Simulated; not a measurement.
A scan (energy against volume; even scaling of the relaxed cell, symmetry kept) gave these values. Level of theory: r2SCAN+rVV10 (plane waves to 500 eV, PAW, scalar-relativistic).

The bulk modulus at fixed cell shape B₀ (third-order Birch-Murnaghan fit) comes out as 38.6 GPa, the pressure derivative B₀′ (fit) comes out as 5.6 and the equilibrium volume of the fit comes out as 26.45 Å³/atom.

Task: Of these crystals, all scanned alike, which one is it?
A. SnSe (space group Cmcm)
B. hypothetical Ta₂N (anti-CdI2 type)
C. WS₂ (2H-MoS2 type, space group P6_3/mmc)

Result: A, SnSe (space group Cmcm). The others have, for the bulk modulus at fixed cell shape: WS2 80.7 GPa, Ta2N 297 GPa

All were relaxed with their symmetry unable to fall. Spin-orbit coupling is left out. Ta2N is run without spin polarisation. Ta2N was placed on the CdI2 prototype; in this space group it isn't among the measured cells at hand, so it is a hypothetical phase, unless it forms under other conditions. This is one of several known forms of SnSe; the measured ambient cells at hand have space group No. 62. WS2 is run without spin polarisation. With the shape held, the modulus is that of even scaling; a crystal free to change shape is softer.

(A scan under strain: stresses follow from slopes of the energy per volume, elastic moduli from its curvatures.)
